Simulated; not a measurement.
A plane-wave DFT run (scalar-relativistic PAW potentials unless the input names others): input and command.

```yaml
crystal:
  lattice:
    - [5.4494999087, -5.4482088109, -0.0073407345]
    - [5.4494999087, 0.0073407345, 5.4482088109]
    - [0.0, -5.4408680764, 5.4408680764]
  atoms:
    - { symbol: Au, position: [0.5, 0.0, 0.5] }
    - { symbol: Ag, position: [0.5, 0.0, 0.0] }
    - { symbol: Au, position: [0.5, 0.5, 0.5] }
    - { symbol: Ag, position: [0.5, 0.5, 0.0] }
    - { symbol: Au, position: [1.0, 0.0, 0.5] }
    - { symbol: Ag, position: [1.0, 0.0, 0.0] }
    - { symbol: Ag, position: [1.0, 0.5, 0.5] }
    - { symbol: Au, position: [1.0, 0.5, 0.0] }
    - { symbol: Cl, position: [0.25, 0.75, 0.7500849616] }
    - { symbol: Cl, position: [0.25, 0.75, 0.2493324905] }
    - { symbol: Cl, position: [0.2497635864, 0.2497635864, 0.7502364136] }
    - { symbol: Cl, position: [0.2502364136, 0.2502364136, 0.2497635864] }
    - { symbol: Cl, position: [0.7497635864, 0.7497635864, 0.7502364136] }
    - { symbol: Cl, position: [0.7502364136, 0.7502364136, 0.2497635864] }
    - { symbol: Cl, position: [0.75, 0.25, 0.7506675095] }
    - { symbol: Cl, position: [0.75, 0.25, 0.2499150384] }
kpoints:
  mp_grid: { grid: [6, 6, 6] }
hamiltonian:
  xc: pbesol
scf:
  occupations: { method: gaussian, width: 0.1 }
  mixing: { algorithm: broyden, beta: 0.5 }
  n_extra_bands: 1
output:
  forces: true
  eigenvalues: true
  stress: true
accuracy: high
```

```bash
dft run input.yaml --threads 2 --pin off --max-ram 5120MiB --backend cpu --events-out ev --progress --plain --runs-dir out
```

Abridged log:
```
Basis set: ecut = 420 eV, 6303 PW (Γ), exchange–correlation on 120×120×120 points (8 copies of the dense FFT grid, shifted against one another)
Bands: 105, of which v1, the nominal top of the filled ones, is band 104 counted from 1 (103 counted from 0)
Symmetry: 8 space group operations
k-points: 46 of 216
SCF iter   1: F=—  HF=-90604.765100 eV  |F-HF|=—  |Δ(HF+E_count)|=         —  Δρ=7.28e-3  dr2=1.95e-1  ethr=1.77e-3  ⟨swp⟩=4.8  Hψ=15736  notcnv=0
SCF iter   2: F=—  HF=-90604.723785 eV  |F-HF|=—  |Δ(HF+E_count)|=   4.13e-2  Δρ=3.06e-3  dr2=3.96e-2  ethr=9.40e-5  ⟨swp⟩=3.0  Hψ=10750  notcnv=0  κ⁻¹=1.0e0(r=1)
SCF iter   3: F=—  HF=-90604.713030 eV  |F-HF|=—  |Δ(HF+E_count)|=   1.08e-2  Δρ=9.71e-4  dr2=3.90e-3  ethr=1.90e-5  ⟨swp⟩=2.0  Hψ=8086  notcnv=0  κ⁻¹=4.2e-2(r=2)
SCF iter   4: F=—  HF=-90604.712719 eV  |F-HF|=—  |Δ(HF+E_count)|=   3.11e-4  Δρ=4.28e-4  dr2=8.37e-4  ethr=1.87e-6  ⟨swp⟩=2.0  Hψ=7571  notcnv=0  κ⁻¹=2.2e-3(r=3)
SCF iter   5: F=—  HF=-90604.712807 eV  |F-HF|=—  |Δ(HF+E_count)|=   8.82e-5  Δρ=1.47e-4  dr2=6.65e-5  ethr=4.02e-7  ⟨swp⟩=2.0  Hψ=7735  notcnv=0  κ⁻¹=8.7e-5(r=4)
SCF iter   6: F=—  HF=-90604.712622 eV  |F-HF|=—  |Δ(HF+E_count)|=   1.85e-4  Δρ=6.07e-5  dr2=1.14e-5  ethr=3.20e-8  ⟨swp⟩=2.0  Hψ=8102  notcnv=0  κ⁻¹=3.1e-5(r=5)
SCF iter   7: F=—  HF=-90604.712624 eV  |F-HF|=—  |Δ(HF+E_count)|=   2.06e-6  Δρ=2.20e-5  dr2=1.56e-6  ethr=5.46e-9  ⟨swp⟩=2.0  Hψ=8080  notcnv=0  κ⁻¹=3.8e-6(r=6)
SCF iter   8: F=—  HF=-90604.712624 eV  |F-HF|=—  |Δ(HF+E_count)|=   1.29e-7  Δρ=1.09e-5  dr2=3.11e-7  ethr=7.50e-10  ⟨swp⟩=2.0  Hψ=8127  notcnv=0  κ⁻¹=9.5e-7(r=7)
SCF iter   9: F=—  HF=-90604.712641 eV  |F-HF|=—  |Δ(HF+E_count)|=   1.67e-5  Δρ=9.97e-6  dr2=3.24e-7  ethr=4.81e-11  ⟨swp⟩=4.4  Hψ=18062  notcnv=0  κ⁻¹=6.2e-7(r=8)
SCF iter  10: F=—  HF=-90604.712641 eV  |F-HF|=—  |Δ(HF+E_count)|=   8.61e-9  Δρ=9.31e-6  dr2=2.85e-7  ethr=1.49e-10  ⟨swp⟩=1.1  Hψ=4833  notcnv=0  κ⁻¹=1.4e-8(r=8)
SCF iter  11: F=-90604.712641 eV  HF=-90604.712641 eV  |F-HF|=6.91e-9  |Δ(HF+E_count)|=   4.79e-8  Δρ=1.75e-6  dr2=1.63e-8  ethr=4.81e-11  ⟨swp⟩=2.5  Hψ=17686  notcnv=0  κ⁻¹=2.0e-8(r=8)
SCF iter  12: F=—  HF=-90604.712641 eV  |F-HF|=—  |Δ(HF+E_count)|=  7.13e-10  Δρ=1.03e-6  dr2=4.31e-9  ethr=7.86e-12  ⟨swp⟩=2.0  Hψ=7932  notcnv=0  κ⁻¹=9.5e-8(r=8)
SCF iter  13: F=—  HF=-90604.712641 eV  |F-HF|=—  |Δ(HF+E_count)|=  4.95e-10  Δρ=5.27e-7  dr2=1.76e-9  ethr=2.07e-12  ⟨swp⟩=2.0  Hψ=9259  notcnv=0  κ⁻¹=1.7e-6(r=8)
SCF iter  14: F=-90604.712641 eV  HF=-90604.712641 eV  |F-HF|=7.28e-11  |Δ(HF+E_count)|=  3.78e-10  Δρ=2.65e-7  dr2=2.02e-10  ethr=1.00e-12  ⟨swp⟩=3.2  Hψ=18944  notcnv=0
SCF 1 converged in 14 iterations: F = -90604.712641 eV  dr2 = 2.02e-10
SCF converged after 14 iterations
Stability not checked: this state was not tested for a lower state beside it, because the mixer in use, unlike msr1, does not test its closes by its own steps (another_mixer; see scf.mixing.algorithm and scf.lower_state_search)
Free energy (F): -90604.712641 eV
Harris-Foulkes:  -90604.712641 eV  (|F-HF|=7.28e-11)
Internal energy: -90604.706233 eV  (E = F + TS)
E sigma→0 (E₀):  -90604.709437 eV
Entropy (-TS):   -0.006408 eV (-0.400 meV/atom)
Fermi energy:    10.171278 eV
--- Forces (eV/Å), atoms counted from 1 ---
  atom   1  Au     0.00000000     0.00000000     0.00000000
  atom   2  Ag     0.00000000     0.00000000     0.00000000
  atom   3  Au     0.00000000     0.00000000     0.00000000
  atom   4  Ag     0.00000000     0.00000000     0.00000000
  atom   5  Au     0.00000000     0.00000000     0.00000000
  atom   6  Ag     0.00000000     0.00000000     0.00000000
  atom   7  Ag     0.00000000     0.00000000     0.00000000
  atom   8  Au     0.00000000     0.00000000     0.00000000
  atom   9  Cl     0.00000000     0.01287777    -0.01287777
  atom  10  Cl     0.00000000     0.00647151    -0.00647151
  atom  11  Cl    -0.00172324     0.00000000     0.00000000
  atom  12  Cl     0.00172324     0.00000000     0.00000000
  atom  13  Cl    -0.00172324     0.00000000     0.00000000
  atom  14  Cl     0.00172324     0.00000000     0.00000000
  atom  15  Cl     0.00000000    -0.00647151     0.00647151
  atom  16  Cl     0.00000000    -0.01287777     0.01287777
--- Stress (GPa, compression-positive) ---
       -0.020318       0.000000       0.000000
        0.000000      -0.058719       0.041860
        0.000000       0.041860      -0.058719
  P = ⅓ Tr σ = -0.0459 GPa (-0.459 kbar)
```

Apart from outputs and the relaxation, which only the reference makes, the input differs from a reference run on usual settings in scf.mixing.algorithm: not typed → "broyden"; scf.mixing.beta: not typed → 0.5; scf.n_extra_bands: not typed → 1; accuracy: not typed → "high"; basis.ecutwfc: 420 → not typed. The reference, at the same geometry, ended its own course with pressure -0.05 GPa, largest force 0.018 eV/Å, no gap on the mesh. This run converged in 14 SCF iterations with an energy at zero smearing within 0.01 meV/atom of the reference's, pressure -0.05 GPa, largest force 0.018 eV/Å, no gap on the mesh.

It took 89 s on 2 threads of Arm Neoverse V2, with other jobs on the host, peak memory 1.5 GiB.